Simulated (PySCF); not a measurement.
## H9N3Si3 (SMILES N1[SiH2]N[SiH2]N[SiH2]1): properties at several levels of theory

**Molecular properties.** Dipole moment: 0.83 D (B3LYP/def2-TZVP, PySCF) [1]. Dipole moment: 0.82 D (PBE/def2-TZVP, PySCF) [1]. Dipole moment: 0.74 D (r2SCAN/def2-TZVP, PySCF) [2]. Highest occupied level: -6.96 eV (B3LYP/def2-TZVP, PySCF) [1]. Highest occupied level: -5.86 eV (PBE/def2-TZVP, PySCF) [1]. Highest occupied level: -6.16 eV (r2SCAN/def2-TZVP, PySCF) [2]. Mean static polarisability: 93.1 bohr³ (B3LYP/def2-TZVP, PySCF) [1]. Mean static polarisability: 97.4 bohr³ (PBE/def2-TZVP, PySCF) [1]. Mean static polarisability: 92.4 bohr³ (r2SCAN/def2-TZVP, PySCF) [2]. Orbital gap: 7.01 eV (B3LYP/def2-TZVP, PySCF) [1]. Orbital gap: 5.28 eV (PBE/def2-TZVP, PySCF) [1]. Orbital gap: 6.08 eV (r2SCAN/def2-TZVP, PySCF) [2].

[1] gas phase, geometry PBE-D3(BJ)/def2-SVP. [2] gas phase, geometry B3LYP-D3(BJ)/def2-SVP.

Read each number with its level of theory.
